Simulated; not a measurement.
AgI:
```cif
data_Ag4I4
_chemical_formula_sum 'Ag4 I4'
_space_group_name_H-M_alt 'P 1'
_space_group_IT_number 1
_cell_length_a 4.47283
_cell_length_b 4.47283
_cell_length_c 14.96926
_cell_angle_alpha 90.000
_cell_angle_beta 90.000
_cell_angle_gamma 120.000
loop_
_space_group_symop_operation_xyz
  'x, y, z'
loop_
_atom_site_label
_atom_site_type_symbol
_atom_site_fract_x
_atom_site_fract_y
_atom_site_fract_z
_atom_site_occupancy
Ag1 Ag 0.00000 0.00000 0.32295 1
Ag2 Ag 0.00000 0.00000 0.82295 1
Ag3 Ag 0.66667 0.33333 0.42712 1
Ag4 Ag 0.33333 0.66667 0.92712 1
I1 I 0.00000 0.00000 0.01449 1
I2 I 0.00000 0.00000 0.51449 1
I3 I 0.66667 0.33333 0.23544 1
I4 I 0.33333 0.66667 0.73544 1
```

Relaxed with r²SCAN+D4. 

Problem. HSE06 on this cell (PAW) gives a gap of 2.57 eV. What does r²SCAN+D4 give?

Solution. 1.97 eV.

Cost on shared cores: the r²SCAN+D4 run (SCF on a 7×7×2 mesh, then bands and DOS) around 8 core-minutes (rough), the HSE06 run (SCF on 4×4×1, then a few points) roughly 8 core-minutes; the tasks are unlike.

Space group P6_3mc. The workflow started from a Materials Project entry (that database holds measured and hypothetical structures alike). Its sites differ from those of the usual phase in this space group: another stacking or structure type. The cell was relaxed with r²SCAN+D4 under the symmetry of its start; whether a distortion lowers the energy is not shown. The run is not spin-polarised. Spin–orbit coupling is left out wherever it is not named.

Potentials: the later of the program's two PAW sets.

The program is a plane-wave DFT code.
